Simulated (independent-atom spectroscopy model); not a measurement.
Electron backscattering and penetration of Gd₂MgIrO₆

Material: Gd₂MgIrO₆, density 8.608 g/cm³ (from a DFT-relaxed cell). Simulated by single-scattering Monte Carlo in a thick homogeneous target (6000 tracks per energy, so values carry statistical noise): Dirac partial-wave elastic cross sections of free atoms and continuous slowing down by the Joy-Luo formula, without straggling or secondary electrons. Tracks are followed down to 3 % of the beam energy or 100 eV, whichever is larger.

Input settings:

```yaml
task: "sem"
elements: ["Gd", "Mg", "Ir", "O"]
counts: [2, 1, 1, 6]
density: 8.608   # g/cm^3
beam_energy: [7, 10, 30]   # keV
tilt: 0   # deg
```

Beam tilt 0° from the normal.

```csv
beam (keV),backscatter coefficient,mean exit energy / beam energy,depth holding 99 % of tracks (nm),median deposition depth (nm),radius holding 90 % of exits (nm)
7,0.37,0.73,220,65,110
10,0.38,0.73,380,110,190
30,0.40,0.75,2200,630,1100
```

Run: 1.1 s of CPU time on 1 thread of Intel(R) Xeon(R) Processor @ 2.60GHz (shared host), peak memory 0.87 GiB.
